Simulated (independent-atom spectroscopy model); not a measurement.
## Al₂O₃: neutron scattering length density

Material: Al₂O₃, density 3.95 g/cm³ (nominal value). Computed from tabulated neutron scattering lengths and cross sections; absorption goes as the wavelength, and magnetic scattering is left out.

Input settings:

```yaml
task: "neutron"
elements: ["Al", "O"]
counts: [2, 3]
density: 3.95   # g/cm^3
wavelength: 4.75   # A
hydrogen: "none present"
```

Wavelength 4.75 Å.

* Scattering length density: 5.67 × 10⁻⁶ Å⁻²
* Critical q: 0.0169 Å⁻¹
* Absorption coefficient: 0.0285 cm⁻¹
* Incoherent coefficient: 0.000383 cm⁻¹
* N × coherent cross section (no crystal structure): 0.366 cm⁻¹
* 1/e length, absorption and incoherent: 346 mm
* X-ray scattering length density at Cu Kα (rₑNΣf₁, Henke): 33.3 × 10⁻⁶ Å⁻²
